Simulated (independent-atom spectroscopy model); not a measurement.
Simulated: angle-resolved photoelectron peak ratio of a uniform film on a substrate, with effective attenuation lengths from TPP-2M inelastic mean free paths (nominal band gaps) corrected for elastic scattering by the single-scattering albedo, Dirac-Hartree-Slater cross sections, magic-angle geometry in the dipole approximation. Angles are from the surface normal. Film AlN (3.05 g/cm³) on Si (2.33 g/cm³), photon energy 5414.7 eV, peaks Al 1s (film) and Si 1s (substrate).

Attenuation lengths: 6.88 nm for the film peak in the film, 6.44 nm for the substrate peak in the film and 6.42 nm in the substrate.

Question: The model is R = R∞·[1 − exp(−d/(L_f cos θ))]/exp(−d/(L_s cos θ)), with L_f and L_s the lengths of the film and substrate peaks in the film, and R∞ = 0.7296 the ratio of the two bulk signals. How thick is the film?

| emission angle (°) | film/substrate ratio |
| --- | --- |
| 0 | 0.559 |
| 10 | 0.570 |
| 20 | 0.608 |
| 30 | 0.680 |
| 40 | 0.810 |
| 45 | 0.911 |
| 50 | 1.05 |
| 55 | 1.26 |

Answer: d = 3.8 nm. At normal emission 1 − exp(−d/L_f) = 0.425 and exp(−d/L_s) = 0.554, which gives R ≈ 0.559.
